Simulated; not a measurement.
Relaxing CaSc

Level of theory: DFT r2SCAN, scalar-relativistic, plane waves, PAW. Settings: 500 eV cutoff, 12×12×12 k-mesh, Gaussian smearing of 0.10 eV, no spin polarisation.

What was changed in ScZn: Zn → Ca on all its sites, cell and atoms relaxed.

Input:

```yaml
crystal:
  lattice:
    - [3.7455929923, 0.0, 0.0]
    - [0.0, 3.7455929923, 0.0]
    - [0.0, 0.0, 3.7455929923]
  atoms:
    - { symbol: Sc, position: [0.0, 0.0, 0.0] }
    - { symbol: Ca, position: [0.5, 0.5, 0.5] }
basis:
  ecutwfc: 500
kpoints:
  mp_grid: { grid: [12, 12, 12] }
hamiltonian:
  xc: r2scan
scf:
  occupations: { method: gaussian, width: 0.1 }
output:
  forces: true
  stress: true
  eigenvalues: true
relax:
  adjacent_minimum: "off"
  f_tol: 0.01
  max_steps: 60
  cell: { stress_tol: 0.1 }
```

F is the free energy. Steps run on the plane waves of an earlier cell, but the last one, and at times one on the way, on a freshly chosen basis, so a repeated geometry can differ a little in energy.

Steps:

```tsv
step	F − F(1) (eV)	largest force component (eV/Å)	V (Å³/atom)	P (GPa)
1	0.0000	0.000	26.274	7.69
2	-0.2134	0.000	30.221	1.59
3	-0.2268	0.000	31.452	0.28
4	-0.2272	0.000	31.760	-0.01
5	-0.2312	0.000	31.760	0.02
```

Relaxed structure:

```xyz
2
Lattice="3.9900 0.0000 0.0000 0.0000 3.9900 0.0000 0.0000 0.0000 3.9900" Properties=species:S:1:pos:R:3 pbc="T T T"
Sc    0.0000    0.0000    0.0000
Ca    1.9950    1.9950    1.9950
```

Symmetry: Pm-3m, No. 221, cubic system. Conventional cell: a = 3.990 Å, b = 3.990 Å, c = 3.990 Å, α = 90.00°, β = 90.00°, γ = 90.00°. Sc (site symmetry m-3m) has 8 Ca at 3.46 Å as nearest neighbours. Ca (site symmetry m-3m) has 8 Sc at 3.46 Å as nearest neighbours.

The run converged. The run took roughly 100 core-seconds.